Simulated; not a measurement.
SrHfO3 (cubic perovskite)

```
CELL_PARAMETERS angstrom
      4.11808     0.00000     0.00000
      0.00000     4.11808     0.00000
      0.00000     0.00000     4.11808
ATOMIC_POSITIONS crystal
  Sr 0.50000 0.50000 0.50000
  Hf 0.00000 0.00000 0.00000
  O  0.00000 0.50000 0.00000
  O  0.50000 0.00000 0.00000
  O  0.00000 0.00000 0.50000
```

The slice is a {110} plane (indices of the conventional cell) through the point (0.000, 0.000, 0.000) (fractional), spanned by u = [100] and v = [011] in vectors of this cell: u (4.12 Å) and v (5.82 Å, at 90° to u). It covers one period; positions are fractions (u, v).

The numbers are results of r2SCAN (plane waves to 500 eV, PAW, scalar-relativistic), not measurements. k mesh 8×8×8. Inside the PAW spheres the values are not all-electron values, and peaks at nuclei hang on which shells count as valence. Spin-orbit coupling is left out, though Hf is heavy. SrHfO3 is run without spin polarisation. SrHfO3 was relaxed with its symmetry unable to fall.

Three fields on this plane, each scaled to ten steps between its own extremes (0 low, 9 high; the total valence density on a logarithmic scale, the potential cut 8 eV below its top; x marks points blanked near nuclei; v = 0 in the bottom row):

Map A
```
|xxxxx8xxxxxxxxx8xxxx|
|xxxx978xxxxxxx879xxx|
|xxxx867xxxxxxx768xxx|
|xx9755567xxx7655579x|
|77654344566654434567|
|55443233444443323445|
|44332222333332222334|
|33332223445443222333|
|33222245677765422223|
|222224579xxx97542222|
|1112357xxxxxxx753211|
|0012469xxxxxxx964210|
|000247xxxxxxxxx74200|
|000247xxxxxxxxx74200|
|000247xxxxxxxxx74200|
|0012469xxxxxxx964210|
|1112357xxxxxxx753211|
|222224579xxx97542222|
|33222245677765422223|
|33332223445443222333|
|44332222333332222334|
|55443233444443323445|
|77654344566654434567|
|xx9755567xxx7655579x|
|xxxx867xxxxxxx768xxx|
|xxxx978xxxxxxx879xxx|
|xxxxx8xxxxxxxxx8xxxx|
|xxxxx9xxxxxxxxx9xxxx|
```

Map B
```
|xxxxx0xxxxxxxxx0xxxx|
|xxxx002xxxxxxx200xxx|
|xxxx005xxxxxxx500xxx|
|xx0003688xxx8863000x|
|00002578999998752000|
|12345678888888765432|
|66667766655566677666|
|88887654211124567888|
|99986520000000256899|
|999752000xxx00025799|
|9986400xxxxxxx004689|
|9875200xxxxxxx002578|
|887510xxxxxxxxx01578|
|887400xxxxxxxxx00478|
|887510xxxxxxxxx01578|
|9875200xxxxxxx002578|
|9986400xxxxxxx004689|
|999752000xxx00025799|
|99986520000000256899|
|88887654211124567888|
|66667766655566677666|
|12345678888888765432|
|00002578999998752000|
|xx0003688xxx8863000x|
|xxxx005xxxxxxx500xxx|
|xxxx002xxxxxxx200xxx|
|xxxxx0xxxxxxxxx0xxxx|
|xxxxx0xxxxxxxxx0xxxx|
```

Map C
```
|xxxxx1xxxxxxxxx1xxxx|
|xxxx315xxxxxxx513xxx|
|xxxx114xxxxxxx411xxx|
|xx3100368xxx8630013x|
|11000014567654100001|
|00000001122211000000|
|00000000000000000000|
|00000000011100000000|
|00000003678763000000|
|000000489xxx98400000|
|0000038xxxxxxx830000|
|0000169xxxxxxx961000|
|000028xxxxxxxxx82000|
|000038xxxxxxxxx83000|
|000028xxxxxxxxx82000|
|0000169xxxxxxx961000|
|0000038xxxxxxx830000|
|000000489xxx98400000|
|00000003678763000000|
|00000000011100000000|
|00000000000000000000|
|00000001122211000000|
|11000014567654100001|
|xx3100368xxx8630013x|
|xxxx114xxxxxxx411xxx|
|xxxx315xxxxxxx513xxx|
|xxxxx1xxxxxxxxx1xxxx|
|xxxxx2xxxxxxxxx2xxxx|
```

### Question
Assign the maps to these fields: electron localisation function (ELF); valence electron density; electrostatic potential energy of an electron, from the cell's mean.

### Answer
A is the valence electron density; B is the electrostatic potential energy of an electron, from the cell's mean; C is the electron localisation function (ELF).
